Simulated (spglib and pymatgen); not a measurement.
Space group P6₃/mmc (No. 194); a = b = 2.825 Å, c = 12.601 Å, α = β = 90.00°, γ = 120.00°

```json
[
 {"atom": "Al", "site": "2d", "symmetry": "-6m2", "x": "0.6667", "y": "0.3333", "z": "0.2500"},
 {"atom": "Cr", "site": "4f", "symmetry": "3m.", "x": "0.3333", "y": "0.6667", "z": "0.0851"},
 {"atom": "C", "site": "2a", "symmetry": "-3m.", "x": "0.0000", "y": "0.0000", "z": "0.0000"}
]
```

Task: How many optical modes are there at Γ, of which symmetry, and which show in IR and Raman spectra?

Result: Point group 6/mmm, 8 atoms in the primitive cell, 24 modes. Γ = A1g + 2B1g + E1g + 2E2g + 3A2u + 2B2u + 3E1u + 2E2u. Acoustic: A2u + E1u. IR active: 2A2u + 2E1u. Raman active: A1g + E1g + 2E2g. Silent: 2B1g + 2B2u + 2E2u. (Labels as in phonopy's character tables, standard setting.)

Coordinates from mp-9956 of the Materials Project (computed, not measured). Analysis: spglib and pymatgen, 0.01 Å.
